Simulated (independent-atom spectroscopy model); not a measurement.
## CeGaPd: photoelectron survey

Material: CeGaPd, density 8.345 g/cm³ (from a DFT-relaxed cell). Simulated without chemical shifts from Dirac-Slater cross sections, dipole angular factors and TPP-2M paths; analyser transmission is flat. The TPP-2M gap parameter is set to 0, which shortens the paths if the solid is an insulator. Listed are full shells bound by more than 14 eV, with kinetic energy above 150 eV and area above 1 % of the strongest (a doublet is listed only if both partners pass the cuts on binding and kinetic energy, and then whole if its stronger partner passes 1 %); Auger lines and the 2s levels of N, O and F are left out, and shallow levels are bands in real solids.

Conditions: photon energy 1486.7 eV, 54.7° between source and analyser.

Peaks as binding energy (eV) (assignment, relative intensity): 17.0 (Ce 5p3/2, 3.1), 18.7 (Ga 3d, 7.0), 19.8 (Ce 5p1/2, 1.5), 37.8 (Ce 5s, 1.6), 50.9 (Pd 4p3/2, 7.9), 55.7 (Pd 4p1/2, 4.1), 87.1 (Pd 4s, 3.7), 100.0 (Ga 3p3/2, 13.1), 103.5 (Ga 3p1/2, 6.8), 109.0 (Ce 4d, 43.3), 159.5 (Ga 3s, 6.8), 206.5 (Ce 4p3/2, 17.7), 223.2 (Ce 4p1/2, 8.5), 291.0 (Ce 4s, 6.9), 335.2 (Pd 3d5/2, 50.5), 340.5 (Pd 3d3/2, 34.8), 532.3 (Pd 3p3/2, 36.3), 559.9 (Pd 3p1/2, 17.8), 671.6 (Pd 3s, 12.1), 883.8 (Ce 3d5/2, 100.0), 902.4 (Ce 3d3/2, 67.7), 1116.4 (Ga 2p3/2, 51.6), 1143.2 (Ga 2p1/2, 25.4), 1187.0 (Ce 3p3/2, 27.2), 1274.0 (Ce 3p1/2, 10.0), 1299.0 (Ga 2s, 10.2).

Task: How do the shares of the listed intensity compare with the atomic fractions?

Result: Ce: 49.9 % of the intensity, 33.3 % of the atoms; Pd: 29.1 % of the intensity, 33.3 % of the atoms; Ga: 21.0 % of the intensity, 33.3 % of the atoms. Subshell cross sections and mean free paths differ from peak to peak.
